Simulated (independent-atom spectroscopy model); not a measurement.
Line intensities are computed for a thin foil, without absorption or detector efficiency. Only a fixed set of main lines is modelled (Kα, Kβ; from Sc Lℓ, Lη, Lα, Lβ1-4,6,15, Lγ1-3; from Gd Mα and Mβ, which are rough), and Siegbahn partners within 80 eV are merged at their weighted mean. Lines under 0.5 % are left out. Conditions: 200 keV beam, spectrum up to 20 keV.

Task: Every element of the compound shows at least one peak. Which elements are present, and in what ratio?

```tsv
energy (keV)	relative intensity
0.677	100.0
1.482	2.5
1.542	0.92
1.694	60.2
1.752	25.8
1.823	3.6
1.979	45.9
2.052	17.8
8.041	1.4
9.167	28.8
10.510	1.8
10.708	10.8
10.868	2.2
10.919	5.3
12.513	2.1
12.924	0.59
13.375	37.3
14.958	5.8
15.185	0.66
```

In this model the signal per atom, relative to the largest, is 0.363 for the peak at 0.677, 0.656 for the peak at 1.694, 1.00 for the peak at 1.979.

Result: Rb₂IrF₆. Assignments: 0.677 F Kα1,2, 1.482 Rb Lℓ, 1.542 Rb Lη, 1.694 Rb Lα1,2, 1.752 Rb Lβ1, 1.823 Rb Lβ3,4, 1.979 Ir Mα1,2, 2.052 Ir Mβ, 8.041 Ir Lℓ, 9.167 Ir Lα1,2, 10.510 Ir Lβ4, 10.708 Ir Lβ1, 10.868 Ir Lβ3, 10.919 Ir Lβ2,15, 12.513 Ir Lγ1, 12.924 Ir Lγ3, 13.375 Rb Kα1,2, 14.958 Rb Kβ1,3, 15.185 Rb Kβ2. Intensity over signal per atom gives F 100.0/0.363 ≈ 280, Rb 60.2/0.656 ≈ 92, Ir 45.9/1.00 ≈ 46, in the ratio 6 : 2 : 1.
